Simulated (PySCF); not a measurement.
## HGe⁺ (singlet cation, charge +1, SMILES [GeH+]): properties at several levels of theory

```csv
quantity,value,level,conditions
highest occupied level,-14.92 eV,"B3LYP/def2-TZVPD, PySCF",[1]
highest occupied level,-17.57 eV,"HF/def2-TZVPD, PySCF",[1]
highest occupied level,-17.54 eV,"HF/def2-TZVPD, PySCF",[2]
highest occupied level,-13.95 eV,"PBE/def2-TZVPD, PySCF",[1]
highest occupied level,-17.36 eV,"ωB97X/def2-TZVPD, PySCF",[2]
mean static polarisability,21.3 bohr³,"B3LYP/def2-TZVPD, PySCF",[1]
mean static polarisability,22.7 bohr³,"HF/def2-TZVPD, PySCF",[1]
mean static polarisability,22.9 bohr³,"HF/def2-TZVPD, PySCF",[2]
mean static polarisability,21.4 bohr³,"PBE/def2-TZVPD, PySCF",[1]
mean static polarisability,21.6 bohr³,"ωB97X/def2-TZVPD, PySCF",[2]
orbital gap,4.35 eV,"B3LYP/def2-TZVPD, PySCF",[1]
orbital gap,10.77 eV,"HF/def2-TZVPD, PySCF",[1]
orbital gap,10.74 eV,"HF/def2-TZVPD, PySCF",[2]
orbital gap,2.73 eV,"PBE/def2-TZVPD, PySCF",[1]
orbital gap,9.31 eV,"ωB97X/def2-TZVPD, PySCF",[2]
```

[1] gas phase, geometry PBE0-D3(BJ)/def2-TZVPD. [2] gas phase, geometry PBE-D3(BJ)/def2-TZVPD.

Levels differ between rows, so values are not all on one footing.
